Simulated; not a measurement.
A starting guess for Sc:

```
CELL_PARAMETERS angstrom
      3.31426     0.00000     0.00000
     -1.65713     2.87023     0.00000
      0.00000     0.00000    10.51227
ATOMIC_POSITIONS crystal
  Sc 0.00000 0.00000 0.00000
  Sc 0.00000 0.00000 0.50000
  Sc 0.33333 0.66667 0.25000
  Sc 0.66667 0.33333 0.75000
```

Question: What pressure does plane-wave PAW PBEsol find here?

Answer: -2.9 GPa.

Question: Cell and atoms are relaxed under the start's symmetry. What changes?

Answer: The volume shrinks by 5.7 % and the energy changes by -14 meV/atom; space group P6_3/mmc. Structure at the end of this first relaxation, on a coarse k-mesh:
```
CELL_PARAMETERS angstrom
      3.24475     0.00000     0.00000
     -1.62238     2.81004     0.00000
      0.00000     0.00000    10.34305
ATOMIC_POSITIONS crystal
  Sc 0.00000 0.00000 0.00000
  Sc 0.00000 0.00000 0.50000
  Sc 0.33333 0.66667 0.25000
  Sc 0.66667 0.33333 0.75000
```

The start of the workflow was typed in or built on a structure type. Its sites differ from those of the usual phase in this space group: another stacking or structure type. Symmetry was held in the PBEsol relaxation; whether a distortion lowers the energy is not shown. The run is not spin-polarised.

Potentials: the later of the program's two PAW sets.
